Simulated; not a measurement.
IrC (P-6m2), relaxed with PBE (plane waves, PAW): a = 3.044 Å, b = 3.044 Å, c = 2.667 Å, α = 90.00°, β = 90.00°, γ = 120.00°.

| Quantity | Value |
|---|---|
| ΔH_f (eV/atom) | 1.23 |
| B₀ by P(V) fit (GPa) | 318 |

Problem. The same phase is relaxed and computed with r²SCAN in the same code. What are the cell and these values now?

Solution. a = b = 3.031 Å, c = 2.658 Å, α = β = 90.00°, γ = 120.00°.

- ΔH_f (eV/atom) = 1.25
- B₀ by P(V) fit (GPa) = 336

Typed or built starts, not in the databases checked: IrC, P-6m2 (Ir on 1a, C on 1d). All cells were relaxed under the symmetry of their starts (and spin orders); stability against distortions was not tested throughout. Named crystals with no word on spin ran without spin polarisation. Spin–orbit coupling is left out wherever it is not named.

Potentials: the earlier of the program's two PAW sets. The files were generated under PBE; for other functionals the program regenerates the frozen cores, and for LDA and PBEsol the local potential too.

The program is a plane-wave DFT code.

Formation energies count from the lowest solids of the elements computed at the same level, not from gases.
